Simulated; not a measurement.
MnB:
```
MnB
1.0
    5.36010     0.00000     0.00000
    0.00000     2.96151     0.00000
    0.00000     0.00000     4.06818
Mn B
4 4
Direct
  0.17587   0.25000   0.87651
  0.82413   0.75000   0.12349
  0.32413   0.75000   0.37651
  0.67587   0.25000   0.62349
  0.03421   0.25000   0.38315
  0.96579   0.75000   0.61685
  0.46579   0.75000   0.88315
  0.53421   0.25000   0.11685
```
The run is spin-polarised; directions of the spins, atom by atom: ↑ ↑ ↑ ↑ 0 0 0 0.

Relaxed with PBEsol. Special points in fractions of this cell's reciprocal vectors: Γ (0.000, 0.000, 0.000); X (0.500, 0.000, 0.000); S (0.500, 0.500, 0.000); Y (0.000, 0.500, 0.000); Z (0.000, 0.000, 0.500); U (0.500, 0.000, 0.500); R (0.500, 0.500, 0.500); T (0.000, 0.500, 0.500).

List the band energies nearest the Fermi level at these points for plane-wave PAW PBEsol.

In eV from the Fermi level; about four levels below and three above (degenerate sets whole), none deeper than 8.9 eV; points with the same levels are listed once.

```csv
k,below,above
Γ ↑,-1.22 -0.91 -0.89 -0.46,0.29 0.32 0.40
X ↑,-0.77 -0.77 -0.27 -0.27,1.83 1.83 2.22 2.22
S ↑,-0.11 -0.11 -0.11 -0.11,1.94 1.94 1.94 1.94
Y ↑,-0.35 -0.35 -0.11 -0.11,1.73 1.73 2.43 2.43
Z ↑,-0.50 -0.50 -0.33 -0.33,0.40 0.40 2.05 2.05
U ↑,-0.40 -0.40 -0.06 -0.06,0.49 0.49 2.51 2.51
R ↑,-0.53 -0.53 -0.53 -0.53,1.20 1.20 1.20 1.20
T ↑,-0.46 -0.46 -0.41 -0.41,1.12 1.12 1.84 1.84
Γ ↓,-1.38 -1.20 -0.72 -0.59,0.03 0.05 0.14
X ↓,-1.40 -1.40 -1.02 -1.02,0.22 0.22 0.30 0.30
S ↓,-2.33 -2.33 -2.33 -2.33,1.51 1.51 1.51 1.51
Y ↓,-2.38 -2.38 -2.10 -2.10,1.30 1.30 1.55 1.55
Z ↓,-1.40 -1.40 -0.54 -0.54,0.16 0.16 0.73 0.73
U ↓,-1.13 -1.13 -1.07 -1.07,0.31 0.31 0.39 0.39
R ↓,-2.06 -2.06 -2.06 -2.06,0.95 0.95 0.95 0.95
T ↓,-0.87 -0.87 -0.53 -0.53,0.14 0.14 1.62 1.62
```

Space group Pnma. The workflow started from a Materials Project entry (that database holds measured and hypothetical structures alike); the Crystallography Open Database files this formula in space group No. 62, but the cells were not matched. Whether it is the stable phase at ambient conditions was not checked. The PBEsol relaxation kept the symmetry of its start; its stability against distortions is not shown here. Spin order of the final state: ferromagnetic, chosen from 5 collinear starts compared on coarse meshes (ties went to the first, and starts can fall back to one state), not a proven ground state.

Potentials: the later of the program's two PAW sets.
